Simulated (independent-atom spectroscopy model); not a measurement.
**X-ray reflectivity of La / InP**

Simulated: specular X-ray reflectivity by Parratt recursion with Névot-Croce roughness and Henke factors; no beam divergence or background; θ is the grazing angle of incidence, not 2θ. Photon energy 8047.8 eV; layers from the top.

```tsv
layer	density (g/cm³)	thickness (nm)	roughness of its top (nm)
La	5.24	1.67	0.39
InP	4.81	substrate	0.38
```

(θ (°), log₁₀ R): (0.100, -0.04), (0.150, -0.06), (0.200, -0.09), (0.250, -0.15), (0.300, -0.41), (0.350, -1.07), (0.400, -1.47), (0.450, -1.77), (0.500, -2.02), (0.550, -2.24), (0.600, -2.42), (0.650, -2.59), (0.700, -2.74), (0.750, -2.88), (0.800, -3.01), (0.850, -3.13), (0.900, -3.24), (0.950, -3.35), (1.000, -3.45), (1.050, -3.54), (1.100, -3.63), (1.150, -3.72), (1.200, -3.80), (1.250, -3.88), (1.300, -3.95), (1.350, -4.03), (1.400, -4.10), (1.450, -4.18), (1.500, -4.25), (1.550, -4.32), (1.600, -4.39), (1.650, -4.46), (1.700, -4.53), (1.750, -4.59), (1.800, -4.66), (1.850, -4.73), (1.900, -4.80), (1.950, -4.87), (2.000, -4.94), (2.050, -5.01), (2.100, -5.09), (2.150, -5.16), (2.200, -5.23), (2.250, -5.31), (2.300, -5.38), (2.350, -5.45), (2.400, -5.53), (2.450, -5.61), (2.500, -5.68), (2.550, -5.76), (2.600, -5.84), (2.650, -5.92), (2.700, -5.99), (2.750, -6.07), (2.800, -6.15), (2.850, -6.23), (2.900, -6.31), (2.950, -6.39), (3.000, -6.46), (3.050, -6.54)

The reflectivity stays below one half from 0.3° on. Away from its ends the grid shows no minima deeper than 0.02 in log₁₀ R, and log₁₀ R is -6.5 at 3.05°.
